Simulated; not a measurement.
An input:

Input:
```yaml
crystal:
  lattice:
    - [-3.0684459574, 3.0684459574, 1.593292642]
    - [3.0684459574, -3.0684459574, 1.593292642]
    - [3.0684459574, 3.0684459574, -1.593292642]
  atoms:
    - { symbol: Sn, position: [0.0, 0.0, 0.0] }
    - { symbol: Bi, position: [0.25, 0.75, 0.5] }
kpoints:
  mp_grid: { grid: [14, 14, 14] }
basis: { xc_grid: 2 }
hamiltonian:
  xc: pbesol
  pseudopotentials: { kind: paw }
scf:
  occupations: { method: gaussian, width: 0.1 }
relax:
  f_tol: 0.002
  max_steps: 60
  cell: { stress_tol: 0.008 }
output: { eigenvalues: true }
```

Question: How many symmetry operations and irreducible k-points will the run report?

Answer: 8 operations, 244 of 2744 k-points.

Question: With a cutoff of 420 eV, how many plane waves at Γ?

Answer: 1181.

It took about 3 core-minutes (a rough figure) on shared server cores.

Space group I-4m2. The workflow started from a Materials Project entry (that database holds measured and hypothetical structures alike); the Crystallography Open Database copy checked does not list it. With Sn and Bi taken as one species the cell has the higher symmetry I4_1/amd, so it may be an ordered model of a mixed-site phase. Whether it is the stable phase at ambient conditions was not checked. The cell was relaxed with PBEsol under the symmetry of its start; whether a distortion lowers the energy is not shown. Scalar-relativistic: spin–orbit coupling is off unless named, which matters more the heavier the elements.

Potentials: the later of the program's two PAW sets.

The program is a plane-wave DFT code.
